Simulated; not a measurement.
Li₂Se:
```yaml
crystal:
  lattice:
    - [0.00000, 2.98458, 2.98458]
    - [2.98458, 0.00000, 2.98458]
    - [2.98458, 2.98458, 0.00000]
  atoms:
    - { symbol: Li, position: [0.25000, 0.25000, 0.25000] }
    - { symbol: Li, position: [0.75000, 0.75000, 0.75000] }
    - { symbol: Se, position: [0.00000, 0.00000, 0.00000] }
```

Relaxed with HSE06. Special points in fractions of this cell's reciprocal vectors: Γ (0.000, 0.000, 0.000); X (0.500, 0.000, 0.500); U (0.625, 0.250, 0.625); K (0.375, 0.375, 0.750); L (0.500, 0.500, 0.500); W (0.500, 0.250, 0.750).

**Question.** List the band energies nearest the valence-band maximum at these points for DFT-HSE06 with PAW potentials.

**Answer.** In eV from the valence-band maximum; about four levels below and three above (degenerate sets whole), none deeper than 8.9 eV; points with the same levels are listed once.

| k | below | above |
|---|---|---|
| Γ | 0.00 0.00 0.00 | 4.42 6.67 6.67 6.67 |
| X | -2.56 -1.59 -1.59 | 3.81 7.22 11.75 11.75 |
| U | -2.31 -2.31 -1.29 | 5.01 8.38 9.77 |
| L | -3.23 -0.58 -0.58 | 6.21 6.99 6.99 |
| W | -2.12 -2.12 -1.91 | 6.08 7.56 9.24 9.24 |

Space group Fm-3m (anti-fluorite). The HSE06 relaxation kept the symmetry of its start. The hybrid was solved on a coarse mesh, the path and, where they were found, the r²SCAN edge points; its band edges are the extreme levels among these. Spin–orbit coupling is left out wherever it is not named.

Potentials: the later of the program's two PAW sets.
